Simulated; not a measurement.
A run. Input:

Input:
```yaml
crystal:
  lattice:
    - [2.8223873809, 0.0, 0.0]
    - [0.0, 2.8223873809, 0.0]
    - [0.0, 0.0, 2.8223873809]
  atoms:
    - { symbol: Co, position: [0.0, 0.0, 0.0] }
    - { symbol: Al, position: [0.5, 0.5, 0.5] }
kpoints:
  mp_grid: { grid: [14, 14, 14] }
basis: { xc_grid: 2 }
hamiltonian:
  xc: pbesol
  pseudopotentials: { paw: { folder: ./paw }, kind: paw }
scf:
  occupations: { method: gaussian, width: 0.1 }
relax:
  f_tol: 0.002
  max_steps: 60
  cell: { stress_tol: 0.03 }
output: { eigenvalues: true }
```

Output (shortened):

```
Pseudopotential: Co, paw, valence charge 17
Pseudopotential: Al, paw, valence charge 3
Functional definition: PBEsol
Crystal: 2 atoms, lattice volume = 22.483 Å³
Basis set: ecut = 420 eV, 461 PW (Γ), exchange–correlation on 40×40×40 points (8 copies of the dense FFT grid, shifted against one another)
Bands: 14, of which v1, the nominal top of the filled ones, is band 10 counted from 1 (9 counted from 0)
Symmetry: 48 space group operations
Space group: Pm-3m (ITA 221), of the structure as read, at distance tolerance 2.8e-5 Å
k-points: 120 of 2744
SCF iter   1: F=—  HF=-5618.995718 eV  |F-HF|=—  |Δ(HF+E_count)|=         —  Δρ=6.97e-2  dr2=9.34e-1  ethr=3.10e-3  ⟨swp⟩=4.2  Hψ=7743  notcnv=0
preconditioner: auto → none
SCF iter   2: F=—  HF=-5618.981580 eV  |F-HF|=—  |Δ(HF+E_count)|=   1.41e-2  Δρ=7.53e-2  dr2=1.12e0  ethr=3.10e-3  ⟨swp⟩=1.0  Hψ=2644  notcnv=0
SCF iter   3: F=—  HF=-5618.789393 eV  |F-HF|=—  |Δ(HF+E_count)|=   1.92e-1  Δρ=1.39e-2  dr2=3.78e-2  ethr=3.10e-3  ⟨swp⟩=2.2  Hψ=2313  notcnv=0
SCF iter   4: F=—  HF=-5618.782480 eV  |F-HF|=—  |Δ(HF+E_count)|=   6.91e-3  Δρ=5.00e-3  dr2=4.19e-3  ethr=1.89e-4  ⟨swp⟩=1.2  Hψ=2566  notcnv=0  defer=8
SCF iter   5: F=—  HF=-5618.781644 eV  |F-HF|=—  |Δ(HF+E_count)|=   8.36e-4  Δρ=5.21e-4  dr2=5.38e-5  ethr=2.10e-5  ⟨swp⟩=1.3  Hψ=1829  notcnv=0  defer=8
SCF iter   6: F=—  HF=-5618.781648 eV  |F-HF|=—  |Δ(HF+E_count)|=   4.08e-6  Δρ=4.71e-5  dr2=2.70e-7  ethr=2.69e-7  ⟨swp⟩=2.1  Hψ=2354  notcnv=0  defer=8
SCF iter   7: F=-5618.781648 eV  HF=-5618.781648 eV  |F-HF|=4.23e-9  |Δ(HF+E_count)|=   2.31e-7  Δρ=5.18e-6  dr2=5.62e-9  ethr=5.00e-10  ⟨swp⟩=5.4  Hψ=7604  notcnv=0
SCF 1 converged in 7 iterations: F = -5618.781648 eV  dr2 = 5.62e-9
relax step   1: F+E_penalty+E_count = -5618.78164778 eV  Δ(F+E_penalty+E_count) = +0.000e0 eV  max|allowed force component| = 0.0 eV/Å  Δτ_max = 0.0000 Å  P = +0.007 GPa  Ω = 22.483 Å³  (7 SCF iters, dr2 threshold 1.00e-7 eV, accepted)
Crystal: 2 atoms, lattice volume = 22.483 Å³
iter 1 solved again at ethr=1.41e-8 eV; its pass at ethr=3.10e-3 eV (dr2=2.81e-6 eV) is discarded
SCF iter   1: F=—  HF=-5618.781619 eV  |F-HF|=—  |Δ(HF+E_count)|=         —  Δρ=5.67e-6  dr2=7.87e-9  ethr=1.41e-8  ⟨swp⟩=3.0  Hψ=12724  notcnv=0
preconditioner: auto → none
SCF iter   2: F=—  HF=-5618.781648 eV  |F-HF|=—  |Δ(HF+E_count)|=   2.84e-5  Δρ=2.58e-6  dr2=1.21e-9  ethr=3.94e-11  ⟨swp⟩=2.0  Hψ=2611  notcnv=0
SCF iter   3: F=—  HF=-5618.781648 eV  |F-HF|=—  |Δ(HF+E_count)|=  4.44e-10  Δρ=6.82e-7  dr2=8.67e-11  ethr=6.06e-12  ⟨swp⟩=1.4  Hψ=1736  notcnv=0
iter 4 did not close the SCF: its close was put off for the readings that it lacked (scf_convergence_deferred on its scf_iter line)
SCF iter   4: F=-5618.781648 eV  HF=-5618.781648 eV  |F-HF|=9.09e-13  |Δ(HF+E_count)|=  1.64e-11  Δρ=8.02e-8  dr2=6.36e-13  ethr=1.00e-12  ⟨swp⟩=1.0  Hψ=1680  notcnv=0
iter 5 did not close the SCF: its close was put off for the readings that it lacked (scf_convergence_deferred on its scf_iter line)
SCF iter   5: F=-5618.781648 eV  HF=-5618.781648 eV  |F-HF|=9.09e-13  |Δ(HF+E_count)|=  1.82e-12  Δρ=1.18e-8  dr2=1.60e-14  ethr=1.00e-12  ⟨swp⟩=1.0  Hψ=1680  notcnv=0
iter 6 did not close the SCF: its close was put off for the readings that it lacked (scf_convergence_deferred on its scf_iter line)
SCF iter   6: F=-5618.781648 eV  HF=-5618.781648 eV  |F-HF|=9.09e-13  |Δ(HF+E_count)|=    0.00e0  Δρ=2.11e-9  dr2=5.38e-16  ethr=1.00e-12  ⟨swp⟩=1.0  Hψ=1680  notcnv=0
iter 7 did not close the SCF: its close was put off for the readings that it lacked (scf_convergence_deferred on its scf_iter line)
SCF iter   7: F=-5618.781648 eV  HF=-5618.781648 eV  |F-HF|=1.82e-12  |Δ(HF+E_count)|=  9.09e-13  Δρ=2.79e-10  dr2=8.86e-18  ethr=1.00e-12  ⟨swp⟩=1.0  Hψ=1680  notcnv=0
SCF iter   8: F=-5618.781648 eV  HF=-5618.781648 eV  |F-HF|=2.73e-12  |Δ(HF+E_count)|=  1.82e-12  Δρ=4.11e-11  dr2=2.04e-19  ethr=1.00e-12  ⟨swp⟩=1.3  Hψ=3975  notcnv=0
SCF 2 converged in 8 iterations: F = -5618.781648 eV  dr2 = 2.04e-19
relax step   2: F+E_penalty+E_count = -5618.78164778 eV  Δ(F+E_penalty+E_count) = -8.849e-10 eV  max|allowed force component| = 0.0 eV/Å  Δτ_max = 0.0000 Å  P = +0.007 GPa  Ω = 22.483 Å³  stress off target by 6.68e-3 GPa  SCF on the basis re-selected at this …
basis re-selected at this cell: Δ(F+E_penalty+E_count) = -8.849e-10 eV, ΔP = +0.000 GPa vs the last step
the relaxation is at rest under the 48 symmetry operations that the run kept from its start: a minimum is not shown …
SCF converged after 8 iterations
Stability not checked: this state was not tested for a lower state beside it, because too few of the mixer's solves of this state at the end of the SCF gave a …
Free energy (F): -5618.781648 eV
Harris-Foulkes:  -5618.781648 eV  (|F-HF|=2.73e-12)
Internal energy: -5618.778269 eV  (E = F + TS)
E sigma→0 (E₀):  -5618.779959 eV
Entropy (-TS):   -0.003378 eV (-1.689 meV/atom)
Fermi energy:    14.860161 eV
--- Per-component energies (eV) ---
  E_band       = -276.494914
  E_kinetic    = 323.195964
  E_local      = -3456.874808  (includes V_loc(G=0)·N_el)
  E_nonlocal   = 450.211584
  E_hartree    = 1562.398508
  E_xc         = -131.758119
  E_vxc        = -151.246661  (∫ρ·V_xc dr)
  E_paw        = -2000.614485  (= ΣΔE_a)
  E_vpaw       = -566.578010  (= ΣTr[D̂ρ^β])
  E_aug_tail   = 0.000002  (compensation charges beyond the density's cutoff)
  E_ewald      = -2365.544474
  E_core_change = 0.207559  (= ΣΔE_core)
  E_smearing   = -0.003378  (= −TS)
  E_closure    = 0.000000  (closes the sum)
  Σ components = -5618.781648   (vs F -5618.781648, Δ=0.00e0)
  [band-id]    e_kinetic+e_local+e_nonlocal+2·e_hartree+e_vxc+e_vpaw+e_augmentation_tail = -276.494914   (vs E_band -276.494914, Δ=9.86e-10)
--- Forces (eV/Å), atoms counted from 1 ---
  atom   1  Co     0.00000000     0.00000000     0.00000000
  atom   2  Al     0.00000000     0.00000000     0.00000000
  max |Σ_I F_I| component: 0.0 eV/Å
--- Stress (GPa, compression-positive) ---
        0.006682       0.000000       0.000000
        0.000000       0.006682       0.000000
        0.000000       0.000000       0.006682
  P = ⅓ Tr σ = 0.0067 GPa (0.067 kbar)
--- Band table (eV; the first three rows and the last of 120) ---
  k-point 0: bands = ["-79.6210", "-43.0556", "-43.0556", "-43.0556", "3.5607", "11.7177", "11.7177", "14.0011", "14.0011", "14.0011", "20.9332", "20.9332", "20.9332", "23.6882"]
  k-point 1: bands = ["-79.6209", "-43.0580", "-43.0554", "-43.0554", "3.6596", "11.7095", "11.7459", "13.9459", "13.9459", "14.0070", "19.9981", "21.0716", "21.0716", "23.6716"]
  k-point 2: bands = ["-79.6204", "-43.0648", "-43.0549", "-43.0549", "3.9544", "11.6566", "11.8259", "13.7984", "13.7984", "14.0234", "18.4455", "21.4695", "21.4695", "23.6223"]
  k-point 119: bands = ["-79.6106", "-43.0947", "-43.0947", "-43.0947", "10.7714", "10.7714", "10.7714", "14.6325", "14.6325", "17.1813", "17.1813", "17.1813", "19.2483", "20.3839"]
--- Relaxed structure (1 steps of the walk, 1 accepted, 1 SCFs on fresh bases) ---
  F+E_penalty+E_count = -5618.78164778 eV   max|allowed force component| = 0.0 eV/Å   (the final SCF, on the basis selected at the relaxed cell)
  cell:  # Å, volume = 22.4828 Å³
    - [2.8223873809, 0.0, 0.0]
    - [0.0, 2.8223873809, 0.0]
    - [0.0, 0.0, 2.8223873809]
  atoms:
    - { symbol: Co, position: [0.0, 0.0, 0.0] }
    - { symbol: Al, position: [0.5, 0.5, 0.5] }
```

Cost: about 6 core-seconds (a rough figure) on shared cores.

The PBEsol relaxation kept the symmetry of its start. The run is not spin-polarised.

Potentials: the earlier of the program's two PAW sets. The files were generated under PBE; for other functionals the program regenerates the frozen cores, and for LDA and PBEsol the local potential too.

The program is a plane-wave DFT code.
